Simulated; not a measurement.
An input:

Input:
```yaml
crystal:
  lattice:
    - [-1.4983258937, 1.4983258937, 1.4983258937]
    - [1.4983258937, -1.4983258937, 1.4983258937]
    - [1.4983258937, 1.4983258937, -1.4983258937]
  atoms:
    - { symbol: V, position: [0.0, 0.0, 0.0] }
kpoints:
  mp_grid: { grid: [19, 19, 19] }
  band_path:
    path:
      - [[0.0, 0.0, 0.0], [0.5, -0.5, 0.5], [0.0, 0.0, 0.5], [0.0, 0.0, 0.0], [0.25, 0.25, 0.25], [0.5, -0.5, 0.5]]  # Γ-H-N-Γ-P-H
      - [[0.25, 0.25, 0.25], [0.0, 0.0, 0.5]]  # P-N
    npoints: 18
basis: { xc_grid: 2 }
hamiltonian:
  xc: pbe
  pseudopotentials: { paw: { folder: ./paw }, kind: paw }
scf:
  n_extra_bands: 8
  convergence: { dr2_threshold: 0.0000000001 }
  occupations: { method: gaussian, width: 0.1 }
checkpoint: { write: metal.run }
output:
  forces: true
  stress: true
  eigenvalues: true
  cutoff_correction: 700 eV
  dos:
    e_range: [-15.0, 12.0]
    de: 0.05
    nscf_kmesh: { grid: [29, 29, 29] }
    projected: { site_lists: { cell: [V] } }
```

Problem. How many symmetry operations and irreducible k-points will the run report?

Solution. 48 operations, 220 of 6859 k-points.

Problem. With a cutoff of 420 eV, how many plane waves at Γ?

Solution. 249.

It took very roughly 10 core-seconds on shared server cores.

Space group Im-3m (bcc (W type)). Symmetry was held in the PBE relaxation. No spin polarisation was allowed.

Potentials: the earlier of the program's two PAW sets.

The program is a plane-wave DFT code.
